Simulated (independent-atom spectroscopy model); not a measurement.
Model calculation of the angle-resolved photoelectron peak ratio of a uniform film on a substrate, with effective attenuation lengths from TPP-2M inelastic mean free paths (nominal band gaps) corrected for elastic scattering by the single-scattering albedo, Dirac-Hartree-Slater cross sections, magic-angle geometry in the dipole approximation. Angles are from the surface normal. Film BaTiO₃ (5.97 g/cm³) on SiC (3.21 g/cm³), photon energy 1486.7 eV, peaks Ba 3d5/2 (film) and C 1s (substrate).

Attenuation lengths: 1.18 nm for the film peak in the film, 1.84 nm for the substrate peak in the film and 2.32 nm in the substrate.

Task: The model is R = R∞·[1 − exp(−d/(L_f cos θ))]/exp(−d/(L_s cos θ)), with L_f and L_s the lengths of the film and substrate peaks in the film, and R∞ = 4.171 the ratio of the two bulk signals. How thick is the film?

| emission angle (°) | film/substrate ratio |
| --- | --- |
| 0 | 6.20 |
| 10 | 6.32 |
| 20 | 6.72 |
| 30 | 7.49 |
| 40 | 8.87 |
| 45 | 9.95 |
| 50 | 11.5 |
| 55 | 13.7 |

Result: d = 1.4 nm. At normal emission 1 − exp(−d/L_f) = 0.694 and exp(−d/L_s) = 0.467, which gives R ≈ 6.20.
